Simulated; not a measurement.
Here is the system:

Te:
```cif
data_Te
_chemical_formula_sum 'Te1'
_space_group_name_H-M_alt 'Pm-3m'
_space_group_IT_number 221
_space_group_name_Hall '-P 4 2 3'
_cell_length_a 3.14964
_cell_length_b 3.14964
_cell_length_c 3.14964
_cell_angle_alpha 90.000
_cell_angle_beta 90.000
_cell_angle_gamma 90.000
loop_
_atom_site_label
_atom_site_type_symbol
_atom_site_symmetry_multiplicity
_atom_site_Wyckoff_symbol
_atom_site_fract_x
_atom_site_fract_y
_atom_site_fract_z
_atom_site_occupancy
Te1 Te 1 a 0.00000 0.00000 0.00000 1
```

This is the PBEsol-relaxed structure.

Problem. All from PBEsol in a plane-wave PAW code, unless another level is named. Give the electronic character.

Solution. metallic (no gap).

Problem. Next, the density of states at the Fermi level?

Solution. 0.57 states/eV per atom (mean over ±0.08 eV).

Problem. And the gap with spin–orbit coupling?

Solution. none (metallic).

The start of the workflow was typed in or built on a structure type; neither database checked (COD, Materials Project) lists it. It is not the phase usual at ambient conditions (space group No. 152). The PBEsol relaxation kept the symmetry of its start; its stability against distortions is not shown here. Scalar-relativistic: spin–orbit coupling is off unless named, which matters more the heavier the elements.

Potentials: the earlier of the program's two PAW sets. The files were generated under PBE; for other functionals the program regenerates the frozen cores, and for LDA and PBEsol the local potential too.
